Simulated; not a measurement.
This input for AcSe2 (fluorite structure) was spoiled on purpose:

```yaml
crystal:
  lattice:
    - [0.0, 3.679837936, 3.679837936]
    - [3.679837936, 0.0, 3.679837936]
    - [3.679837936, 3.679837936, 0.0]
  atoms:
    - { symbol: Ac, position: [0.0, 0.0, 0.0] }
    - { symbol: Se, position: [0.25, 0.25, 0.25] }
    - { symbol: Se, position: [0.75, 0.75, 0.75] }
basis:
  ecutwfc: 600
  ecutrho_ratio: 5
kpoints:
  mp_grid: { grid: [8, 8, 8], kspacing: 0.3 }
hamiltonian:
  xc: pbe
scf:
  occupations: { method: gaussian, width: 0.05 }
  max_iter: 60
output:
  forces: true
  stress: true
```

Launched as:
```sh
dft run input.yaml --threads 2 --pin off --max-ram 3072MiB --backend cpu --events-out ev --progress --plain --runs-dir out
```

**Question.** What is wrong with it?

**Answer.** Both a mesh and a spacing. Against the sound input: kpoints.mp_grid.kspacing: 0.3 (the cap on iterations is only a precaution).

What the program printed:

```
Error: invalid value for `kpoints.mp_grid.kspacing`: mutually exclusive with `grid` — set one or the other
```

The input was refused before any iteration. Cost: 0.06 s on 2 threads of Intel(R) Xeon(R) Platinum 8375C CPU @ 2.90GHz (Ice Lake), on a shared host, peak memory 0.099 GiB. The run before the change (PBE, 600 eV, 8×8×8 mesh) gave:

```tsv
run	P (GPa)	gap on the mesh (eV)	cell moment (μB)	largest force component (eV/Å)
sound	0.0	metal	–	0.000
```

This is a trial structure made by placing the elements on a prototype's sites, so it needn't be the stable form.

Of that run: The cell is a metal with an odd number of electrons, and spin polarisation wasn't tried.
